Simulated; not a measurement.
SiO₂:
Space group C222₁ (No. 20); a = 4.9313 Å, b = 8.8214 Å, c = 8.2051 Å, α = 90.00°, β = 90.00°, γ = 90.00°

```json
[
 {"atom": "Si", "site": "8c", "symmetry": "1", "x": "0.0911", "y": "0.3361", "z": "0.4372"},
 {"atom": "O", "site": "8c", "symmetry": "1", "x": "0.1602", "y": "0.7183", "z": "0.0488"},
 {"atom": "O", "site": "4b", "symmetry": ".2.", "x": "0.0000", "y": "0.3458", "z": "0.2500"},
 {"atom": "O", "site": "4a", "symmetry": "2..", "x": "0.3085", "y": "0.0000", "z": "0.0000"}
]
```
(The calculation used a cell of 12 atoms; values per cell refer to that cell.)

Relaxed at zero pressure with r²SCAN in a plane-wave PAW code.

The volume is raised by 3 % and shape and atoms relax at that volume. What pressure results, and how do the axes share the change?

-0.5 GPa; a 1.4 %, b 0.4 %, c 1.2 %; the energy rises by 1 meV/atom.

The gap sampled on the k-mesh is 6.33 eV before. And after?

6.27 eV.

Give the new structure.


Space group C222₁ (No. 20); a = 4.999 Å, b = 8.858 Å, c = 8.302 Å, α = β = γ = 90.00°

```tsv
atom	site	symmetry	x	y	z
Si	8c	1	0.0776	0.3356	0.4372
O	8c	1	0.1756	0.7200	0.0421
O	4b	.2.	0.0000	0.3433	0.2500
O	4a	2..	0.3314	0.0000	0.0000
```

The phase is kept; no other phase was compared at this pressure.

Space group C222_1. The first step of the workflow began from a Materials Project structure, measured or hypothetical; the Crystallography Open Database files this formula in space group No. 20, but the cells were not matched. It is not the stable phase at ambient conditions, which is α-quartz (space group No. 152 or 154, by handedness). The r²SCAN relaxation kept the symmetry of its start; whether a distortion lowers the energy is not shown.

Potentials: the later of the program's two PAW sets.
